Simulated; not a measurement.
Starting cell, TiSe$_{2}$ (CdI2 type):

```
TiSe2
1.0
    6.87521     0.00000     0.00000
   -1.71880     2.97705     0.00000
    0.00000     0.00000     5.80742
Ti Se
2 4
Direct
  0.00000   0.00000   0.00000
  0.50000   0.00000   0.00000
  0.16667   0.66667   0.26492
  0.66667   0.66667   0.26492
  0.33333   0.33333   0.73508
  0.83333   0.33333   0.73508
```

The atoms are displaced by Q × the pattern below (from a DFPT mode at M = (0.5, 0.0, 0.0), largest move 1; Q in Å), at fixed cell. (q is in reciprocal vectors of the primitive cell; the cell shown is doubled to hold the pattern.)

```
atom       x       y       z
----  ------  ------  ------
Ti1   -0.066  -0.038   0.997
Ti2    0.066   0.038  -0.997
Se3    0.599   0.346   0.399
Se4   -0.599  -0.346  -0.399
Se5   -0.599  -0.346  -0.399
Se6    0.599   0.346   0.399
```

Computed with LDA (plane waves to 420 eV, PAW, scalar-relativistic). k mesh 8×16×8 (Γ-centred), Fermi-Dirac smearing 0.05 eV. E stands for the smeared free energy. With partly filled bands, energies and forces of such displacements shift with the k mesh and the smearing. TiSe2 is run without spin polarisation. TiSe2 was relaxed with its symmetry unable to fall. ΔE is measured from the undisplaced structure. The last digit holds for this mesh only.

| Q (Å) | ΔE (meV/cell) |
|---|---|
| -0.1000 | 78.7 |
| -0.0833 | 54.7 |
| -0.0667 | withheld |
| -0.0500 | 19.7 |
| -0.0333 | 8.7 |
| -0.0167 | 2.2 |
| 0.0000 | 0.0 |
| 0.0167 | 2.2 |
| 0.0333 | 8.7 |
| 0.0500 | 19.7 |
| 0.0667 | withheld |
| 0.0833 | 54.7 |
| 0.1000 | 78.7 |

### Question
Fit an even polynomial form (powers 2, 4) to the given rows and predict ΔE at Q = 0.0667.

### Answer
Least squares on the 11 given rows: ΔE = (7892)·Q² + (-1998)·Q⁴, in meV/cell with Q in Å; root-mean-square residual 0.03 meV/cell. At 0.0667 the fit gives 35.1 meV/cell; the calculation gives 35.0 meV/cell, so the interpolation is off by 0.1 (+0.3 %). The quadratic term alone would give 35.1 meV/cell.

(For displaced atoms, the force is minus the slope of the energy, and its curvature is a force constant, which sets phonon frequencies.)
